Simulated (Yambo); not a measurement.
Material: SiO2 (space group P6_3/mmc, No. 194); a = 5.233 Å, b = 5.233 Å, c = 8.540 Å, α = 90.00°, β = 90.00°, γ = 120.00° (12 atoms in the cell). The geometry is that of Materials Project entry mp-7087, symmetrised and not relaxed again.

With LDA (pw.x of Quantum ESPRESSO, ONCV potentials, without SOC), the gap between the mesh's edge points (Γ → Γ) is 5.355 eV.

**Question.** Estimate the G0W0 gap between the same points from Yambo (3×3×2 Γ-centred k mesh, 288 bands and a 7 Ry block in the screening, 288 bands in G with the Bruneval-Gonze terminator, plasmon pole fitted at 27.2 eV).

**Answer.** The correction is 3.113 eV, giving 8.468 eV, 1.6 times the LDA value.  Nearest settings tried, and what they do to the gap: 107 bands in W, 107 bands in G: +75 meV. Not varied: block, mesh. So the settings aren't converged at that level. 

This is not the ordinary phase of the substance.
